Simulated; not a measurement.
**What DFT gives for PaBr3O**

```
O Pa Br
1.0
     0.07947    3.90477    0.03126
     8.52302   -1.77880    0.02773
     3.75100    0.00790   -8.21054
O Pa Br
2 2 6
Direct
  0.73803 0.45702 0.58275
  0.25814 0.52987 0.41922
  0.20254 0.39152 0.68885
  0.81942 0.59540 0.31812
  0.34647 0.66885 0.75096
  0.67810 0.34660 0.25301
  0.60477 0.23238 0.93203
  0.39666 0.77029 0.06675
  0.06621 0.09459 0.64437
  0.92829 0.90032 0.35182
```

Single point with BLYP, no spin polarisation. Cutoff 420 eV, PAW datasets, 5×3×3 (shifted by 0, 0.5, 0 steps) k mesh, methfessel-paxton filling (width 0.2675 eV).

Problem. Metal or insulator? Give the gap.

Solution. The gap on the k mesh is 1.50 eV; the mesh may miss the band edges, so the true gap of this level can be smaller.

Problem. Which atom feels the largest force, and which way?

Solution. The largest is on Pa4: 5.53 eV/Å, components (4.92, -1.61, 1.97). It makes 118° with the line to a nearest neighbour, O2 at 2.01 Å.

Problem. Which orbitals make up the band edges?

Solution. Within 0.7 eV of the edges, the states project mainly on Br p (88 %) below the gap and on Pa f (91 %) above it.

Problem. How is the charge shared?

Solution. Bader charges in e: Pa +2.56, Br -0.51 to -0.39, O -1.16. In the mean Pa gives up most and O takes most.

Origin: a strained cell with displaced atoms, so it need not be a known compound. Caveats: an odd or shifted mesh can miss the band edges, so this level's true gap may be smaller; atoms or cell far from equilibrium; wide smearing; forces of this functional can be a tenth off on these datasets.

The run behind this (10 atoms in its input) took 2.1 min of wall time on 2 threads (processor not recorded). The program was a development build.
